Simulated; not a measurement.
Input:

PW (CsCl type, Pm-3m), a = b = c = 2.986 Å, α = β = γ = 90.00°.

This is the PBEsol-relaxed structure.

Task: All from plane-wave PAW PBEsol, unless another level is named. Predict the electronic character.

Result: metallic (no gap).

Task: Give the density of states at the Fermi level.

Result: 0.58 states/eV per atom (mean over ±0.08 eV).

Task: And the formation energy from the elements (no fitted shifts)?

Result: -0.23 eV/atom.

Task: And the gap with spin–orbit coupling?

Result: none (metallic).

A made-up cell: these elements were put on the sites of a structure type; neither database checked (COD, Materials Project) lists it. COD files the formula under space group No. 62. Whether it is the stable phase at ambient conditions was not checked. The cell was relaxed with PBEsol under the symmetry of its start; whether a distortion lowers the energy is not shown. No spin polarisation was allowed. The references are the lowest solids computed at this level, not always the standard phases. Spin–orbit coupling is left out wherever it is not named.

Potentials: the earlier of the program's two PAW sets. The files were generated under PBE; for other functionals the program regenerates the frozen cores, and for LDA and PBEsol the local potential too.
